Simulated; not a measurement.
Input and command of a plane-wave DFT calculation:

```yaml
crystal:
  lattice:
    - [-2.0122781609, 2.0122781609, 3.7151304591]
    - [2.0122781609, -2.0122781609, 3.7151304591]
    - [2.0122781609, 2.0122781609, -3.7151304591]
  atoms:
    - { symbol: Na, position: [0.0, 0.0, 0.0] }
    - { symbol: Pd, position: [0.75, 0.25, 0.5] }
    - { symbol: Pd, position: [0.25, 0.75, 0.5] }
    - { symbol: Pd, position: [0.5, 0.5, 0.0] }
basis:
  ecutwfc: 420
kpoints:
  mp_grid: { grid: [16, 16, 16] }
hamiltonian:
  xc: lda
scf:
  occupations: { method: gaussian, width: 0.1 }
output:
  forces: true
  stress: true
  eigenvalues: true
```

```bash
dft run input.yaml --threads 1 --pin off --max-ram 1331MiB --backend cpu --events-out ev --progress --plain --runs-dir out
```

Processor: Intel(R) Xeon(R) 6975P-C (Granite Rapids), 1 thread, on a host shared with other jobs.

Question: How long does it run, and how much memory does it take?

Answer: About 20 s on 1 thread of Intel(R) Xeon(R) 6975P-C (Granite Rapids) (shared host), peak memory 0.77 GiB. It solves 38 bands at 349 k points (the mesh reduced by symmetry) with about 1193 plane waves, in 8 SCF iterations.
